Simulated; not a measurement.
Mn3CuN as a host for H

All numbers below come from DFT PBE+D3(BJ), scalar-relativistic, plane waves, PAW.

Cells and atoms are relaxed to the nearest stationary point that keeps the symmetry of their start (forces under 0.02 to 0.04 eV/Å, stress under 0.1 to 0.2 GPa); energies are at zero smearing, without zero-point or thermal terms.

Relaxed host (gap on the mesh 0 eV):

```xyz
5
Lattice="3.7728 0.0000 0.0000 0.0000 3.7728 0.0000 0.0000 0.0000 3.7728" Properties=species:S:1:pos:R:3 pbc="T T T"
Mn    0.0000    1.8864    1.8864
Mn    1.8864    1.8864    0.0000
Mn    1.8864    0.0000    1.8864
Cu    0.0000    0.0000    0.0000
N     1.8864    1.8864    1.8864
```

Cases: (1) 3 H in a 1×1×1 repeat of the cell, at (0.000 0.000 0.500), (0.500 0.000 0.000), (0.000 0.500 0.000) in fractions of that repeat, 1.89 Å from the nearest atom of the relaxed host.

The table gives the energy per H taken from half an H2 molecule (negative: uptake is favourable), the swelling and the final surroundings.

```json
{"case": "1", "formula": "Mn3CuH3N", "energy per H (eV)": "-0.15", "ΔV (%)": "+2.7", "principal strains (%)": "+0.9 +0.9 +0.9", "nearest host atoms of the first H": "6 (CuMn) from 1.90 Å", "gap (eV)": "0", "moment (μB/cell)": "2.8"}
```

Each ion keeps what symmetry its start has, so a lower place off a symmetric site can be missed, above all for H. A semilocal functional without a U can close the gap of a host with open d shells.

Relaxed structure of case 1:

Space group Pm-3m (No. 221). a = 3.806 Å, b = 3.806 Å, c = 3.806 Å, α = 90.00°, β = 90.00°, γ = 90.00°
| atom | site | symmetry | x | y | z |
| --- | --- | --- | --- | --- | --- |
| Mn | 3c | 4/mm.m | 0.0000 | 0.5000 | 0.5000 |
| Cu | 1a | m-3m | 0.0000 | 0.0000 | 0.0000 |
| N | 1b | m-3m | 0.5000 | 0.5000 | 0.5000 |
| H | 3d | 4/mm.m | 0.0000 | 0.0000 | 0.5000 |

The state reached may not be the lowest one. Moments started parallel, and an antiferromagnetic order may lie lower.

Cost: 2 runs of about 4.3 core-minutes in all, on Intel Xeon Processor @ 2.50GHz (Skylake/Cascade Lake) (shared hosts).